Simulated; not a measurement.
Level of theory: DFT PBE, scalar-relativistic, plane waves, PAW. All cells share a 420 eV cutoff and Γ-centred k meshes spaced at most about 0.3 Å⁻¹ (about 0.25 or finer for metals, 2π included). No spin polarisation.

Temperature and zero-point effects are left out.

Two relaxed structures of KHgF₂:

1. Space group P4/mmm (No. 123), tetragonal, a = 4.884 Å, c = 3.321 Å. K is surrounded by 8 F at 2.95 Å and 2 K at 3.32 Å; Hg is surrounded by 4 F at 2.44 Å; F is surrounded by 2 Hg at 2.44 Å and 4 K at 2.95 Å.

2. Space group P6/mmm (No. 191), hexagonal, a = 4.917 Å, c = 9.206 Å. K has 2 F at 2.36 Å; around Hg lie 2 F at 2.25 Å; F is surrounded by 1 Hg at 2.25 Å and 1 K at 2.36 Å.

Task: Which is lower in energy, and by how much?

Result: Cell 1 is lower, by 0.37 eV/atom. Cell 1 has space group P4/mmm (No. 123), 19.8 Å³/atom and no gap on its mesh; cell 2 has space group P6/mmm (No. 191), 48.2 Å³/atom and no gap. Counting F atoms around Hg and K (those within 1.25 times the shortest such distance or 1.15 times the sum of covalent radii; the shortest distance is added where it is long for a bond), cell 1 has K 8, Hg 4 from 2.4 Å and cell 2 has K 2, Hg 2 from 2.2 Å. The denser one is the lower, and pressure would at first widen the difference. Both come from invented guesses.

Spin–orbit coupling, which can matter for Hg, is left out. In P4/mmm, P6/mmm an odd number of electrons in the primitive cell allows no gap without spin; a larger cell or a magnetic state could open one. A magnetic state wasn't ruled out in cells without spin, among them P4/mmm, P6/mmm. Cells relaxed within their symmetry can be saddle points.
